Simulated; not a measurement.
**O started at a second open point in rutile TiO2, 73 atoms, charge +1**

Theory: DFT, PBEsol, PAW, plane waves.

Command:

```sh
dft run in.yaml --threads 4 --pin off --max-ram 42750MiB --runs-dir r --events-out ev --progress --plain --backend cuda --devices 0, --max-vram 37GiB
```

The input less its lattice and atoms (starting moments on atoms near the defect: 1 μB in all):

```yaml
crystal:
  symmetry: { detect: false }
kpoints:
  mp_grid: { grid: [1, 1, 1], shift: [0.25, 0.25, 0.25] }
hamiltonian:
  xc: pbesol
total_charge: 1
magnetization:
  spin_polarized: true
scf:
  occupations: { method: fermi_dirac, width: 0.01 }
relax:
  f_tol: 0.03
  max_steps: 80
  escape_saddle: false
  adjacent_minimum: "off"
output:
  forces: true
  eigenvalues: true
  populations: true
  charged_corrections: { epsilon: 100 }
```

Start:

```xyz
73
Lattice="9.1828 0.0000 0.0000 0.0000 9.1828 0.0000 0.0000 0.0000 8.8166" Properties=species:S:1:pos:R:3 pbc="T T T"
Ti    0.0113    9.1553    8.8153
Ti    9.1729    0.0337    2.9391
Ti    0.0128    0.0151    5.8891
Ti    0.0184    4.6312    0.0024
Ti    9.1670    4.6022    2.9330
Ti    9.1743    4.5982    5.8794
Ti    4.5915    0.0032    0.0103
Ti    4.5759    9.1743    2.9219
Ti    4.6101    9.1750    5.8557
Ti    4.6246    4.5977    8.8151
Ti    4.5704    4.6061    2.9415
Ti    4.6099    4.5999    5.8585
Ti    2.3245    2.2774    1.4358
Ti    2.2604    2.3093    4.4663
Ti    2.2792    2.3058    7.3311
Ti    2.3057    6.8728    1.4662
Ti    2.3220    6.8775    4.4344
Ti    2.3038    6.9185    7.3660
Ti    6.8947    2.2889    1.4945
Ti    6.8813    2.3054    4.4115
Ti    6.9442    2.2814    7.3067
Ti    6.9115    6.8478    1.4808
Ti    6.8938    6.9215    4.4203
Ti    6.9204    6.8921    7.3054
O     1.3781    1.4041    0.0191
O     1.3814    1.3674    2.9375
O     1.3964    1.3747    5.8613
O     1.3793    5.9874    8.8159
O     1.4278    6.0238    2.9309
O     1.3751    6.0129    5.8346
O     6.0116    1.4232    8.8076
O     6.0056    1.3694    2.9350
O     5.9723    1.4122    5.8696
O     5.9879    5.9809    0.0046
O     6.0189    5.9981    2.9581
O     5.9648    6.0016    5.9184
O     3.1986    3.1913    0.0027
O     3.2268    3.2057    2.9426
O     3.2141    3.1807    5.8554
O     3.1989    7.7941    8.7965
O     3.1902    7.7927    2.9225
O     3.1926    7.7922    5.9106
O     7.7542    3.1797    8.8011
O     7.7804    3.1990    2.9202
O     7.7904    3.1793    5.8844
O     7.8018    7.7792    8.8103
O     7.7740    7.7771    2.9275
O     7.7723    7.7796    5.8951
O     0.8673    3.7089    1.4866
O     0.9128    3.6551    4.4300
O     0.8962    3.6592    7.3063
O     0.9056    8.2717    1.4695
O     0.9142    8.2746    4.4451
O     0.8682    8.2739    7.3917
O     5.4742    3.7103    1.4564
O     5.4957    3.7098    4.4003
O     5.5221    3.7045    7.3301
O     5.4967    8.2444    1.4418
O     5.5072    8.2838    4.4044
O     5.4705    8.2856    7.3758
O     3.7302    0.8941    1.4733
O     3.7117    0.9085    4.3772
O     3.6680    0.8850    7.3509
O     3.6936    5.4612    1.4748
O     3.7133    5.5220    4.3936
O     3.7111    5.4679    7.3448
O     8.2924    0.9186    1.4325
O     8.3036    0.9128    4.3926
O     8.2508    0.9117    7.3809
O     8.3119    5.4900    1.4711
O     8.2828    5.4619    4.4174
O     8.2866    5.4616    7.3686
O     6.8718    4.5994    3.6719
```

Steps:

| step | energy less the first (eV) | largest force component (eV/Å) |
| --- | --- | --- |
| start | 0.000 | 2.461 |
| 1 | -1.770 | 0.868 |
| 2 | -2.689 | 1.812 |
| 3 | -3.134 | 1.386 |
| 4 | -3.578 | 1.811 |
| 5 | -3.966 | 0.980 |
| 6 | -4.218 | 1.069 |
| 7 | -4.486 | 0.349 |
| 8 | -4.503 | 0.427 |
| 9 | -4.554 | 0.134 |
| 10 | -4.577 | 0.163 |
| 11 | -4.589 | 0.119 |
| 12 | -4.595 | 0.065 |
| 13 | -4.597 | 0.022 |

End:

```
Ti O
1.0
     9.18283    0.00000    0.00000
     0.00000    9.18283    0.00000
     0.00000    0.00000    8.81661
Ti O
24 49
Cartesian
  9.1505 0.0354 8.8150
  0.0238 9.1531 2.9215
  9.1751 9.1245 5.8752
  9.0792 4.6361 0.0603
  0.0274 4.5404 2.9226
  0.1813 4.4724 6.0298
  4.6208 9.1198 8.8015
  4.4838 0.0735 2.9076
  4.6097 0.0311 5.8911
  4.5897 4.6417 8.7922
  4.5599 4.5573 2.9219
  4.5878 4.5248 5.8612
  2.3004 2.3227 1.4416
  2.2468 2.2516 4.4035
  2.3446 2.2227 7.3522
  2.2489 6.8511 1.4388
  2.3586 6.8727 4.3804
  2.3002 6.9082 7.3293
  6.8204 2.2735 1.4579
  6.9553 2.2481 4.3739
  6.8922 2.3008 7.3290
  6.8676 6.9570 1.4500
  6.7195 6.9950 4.4059
  6.9047 6.8477 7.3190
  1.3933 1.3849 8.8154
  1.3728 1.3833 2.9278
  1.3781 1.3932 5.8817
  1.3660 5.9912 8.8090
  1.4509 5.9396 2.9140
  1.4577 5.9162 5.8890
  5.9824 1.3676 8.7786
  5.9473 1.3890 2.9437
  5.9820 1.3872 5.8599
  5.9920 5.9772 8.8076
  5.8618 6.0639 2.8702
  5.9669 6.0046 5.8799
  3.1911 3.1710 8.8142
  3.1545 3.1890 2.9389
  3.1659 3.1877 5.8664
  3.1981 7.7709 8.8107
  3.1830 7.7897 2.9313
  3.1837 7.7880 5.8677
  7.7619 3.2004 8.8130
  7.8439 3.0351 2.8639
  7.8149 3.1789 5.8645
  7.7762 7.7659 8.7911
  7.7461 7.7655 2.9484
  7.7088 7.8382 5.8927
  0.8701 3.7026 1.4651
  0.8366 3.6698 4.4050
  0.9240 3.6685 7.4348
  0.8873 8.2623 1.4680
  0.8757 8.2388 4.4088
  0.8829 8.2519 7.3279
  5.4876 3.6804 1.4733
  5.4934 3.6891 4.3761
  5.4890 3.6779 7.3267
  5.4797 8.3068 1.4723
  5.4356 8.3033 4.3903
  5.4620 8.2697 7.3333
  3.6679 0.9001 1.4443
  3.6567 0.9027 4.4130
  3.6900 0.8862 7.3397
  3.6796 5.4681 1.4380
  3.6988 5.4791 4.4059
  3.6979 5.4743 7.3406
  8.2526 0.8301 1.4507
  8.2755 0.8655 4.4029
  8.2908 0.9002 7.3444
  8.2638 5.4948 1.5046
  8.6292 5.8630 4.4865
  8.3008 5.4589 7.3039
  7.5778 5.0889 4.0782
```

The calculation finished and met its thresholds.

Time: 40 s of wall time on one NVIDIA H100 with 4 processor threads, on a host shared with other runs; peak host memory 1.5 GiB.

Q: How much energy did the relaxation gain, and which atom moved most?

A: 4.60 eV in 13 steps, from a start with small random displacements (neighbours that lie too close to an added atom are first pushed off); atom 73 (O) moved 0.95 Å, the median atom 0.06 Å (drift of the whole cell removed).

The moment started at 1 μB and ended at 1.0 μB; no other spin state is shown. The program warned that the state may not be the lowest. The one k point has no symmetry partners, which can distort the end along one axis.
